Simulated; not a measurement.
Hf3Co2Si3 in space group Cmcm (No. 63; Pearson symbol oS32), plane-wave PAW r²SCAN, all energies at zero smearing, with the estimated change up to a 700 eV cutoff added, with one set of potentials and settings (totals compare only within such a set). Cell of 16 atoms (6 Hf, 4 Co, 6 Si): -118772.069 eV.

```csv
element,reference phase,E (eV/atom)
Hf,"P6_3/mmc, 2 atoms in the cell",-15733.0631
Co,"Fm-3m, 1 atoms in the cell, spin-polarised",-5131.5584
Si,"Fd-3m, 2 atoms in the cell",-639.0667
```

Formation energy per atom, worked out: (-118772.069 − 6×(-15733.0631) − 4×(-5131.5584) − 6×(-639.0667))/16 = -0.816 eV/atom (-79 kJ per mol of atoms), at 0 K, without zero-point energy or fitted corrections.

The first step of the workflow began from a Materials Project structure, measured or hypothetical; the Crystallography Open Database copy checked does not list it. Its standing as an ambient phase is unchecked. The cell was relaxed with r²SCAN under the symmetry of its start; whether a distortion lowers the energy is not shown. Magnetic state: ferromagnetic, chosen from 3 collinear starts compared on coarse meshes (ties went to the first, and starts can fall back to one state), not a proven ground state. Other orbital occupations within this spin state were not tried. The references are the lowest solids computed at this level, not always the standard phases. Scalar-relativistic: spin–orbit coupling is off unless named, which matters more the heavier the elements.

Potentials: the later of the program's two PAW sets.
